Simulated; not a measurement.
IrW:
```yaml
crystal:
  lattice:
    - [4.48023, 0.00000, 0.00000]
    - [0.00000, 2.78455, 0.00000]
    - [0.00000, 0.00000, 4.85670]
  atoms:
    - { symbol: Ir, position: [0.25000, 0.50000, 0.67668] }
    - { symbol: Ir, position: [0.75000, 0.50000, 0.32332] }
    - { symbol: W, position: [0.25000, 0.00000, 0.17247] }
    - { symbol: W, position: [0.75000, 0.00000, 0.82753] }
```

Relaxed with PBE. Special points in fractions of this cell's reciprocal vectors: Γ (0.000, 0.000, 0.000); X (0.500, 0.000, 0.000); S (0.500, 0.500, 0.000); Y (0.000, 0.500, 0.000); Z (0.000, 0.000, 0.500); U (0.500, 0.000, 0.500); R (0.500, 0.500, 0.500); T (0.000, 0.500, 0.500).

### Question
List the band energies nearest the Fermi level at these points for plane-wave PAW PBE.

### Answer
In eV from the Fermi level; about four levels below and three above (degenerate sets whole), none deeper than 8.9 eV; points with the same levels are listed once.

```
k                    below                above
-  -----------------------  -------------------
Γ  -1.27 -1.17 -0.79 -0.09       0.40 2.53 3.24
X  -1.95 -1.95 -1.02 -1.02  0.30 0.30 1.68 1.68
S    -1.32 -1.32 0.00 0.00  1.92 1.92 4.01 4.01
Y  -1.28 -1.16 -0.96 -0.27       1.16 2.03 2.42
Z  -1.00 -0.83 -0.72 -0.64       0.88 1.74 2.14
U  -1.77 -1.77 -0.98 -0.98  1.61 1.61 1.62 1.62
R  -4.42 -4.42 -1.18 -1.18  0.32 0.32 0.48 0.48
T  -1.94 -1.20 -0.98 -0.60       1.82 2.06 2.28
```

Space group Pmma. The workflow started from an entry of the Crystallography Open Database (COD). Whether it is the stable phase at ambient conditions was not checked. Symmetry was held in the PBE relaxation; its stability against distortions is not shown here. The run is not spin-polarised. Spin–orbit coupling is left out wherever it is not named.

Potentials: the later of the program's two PAW sets.
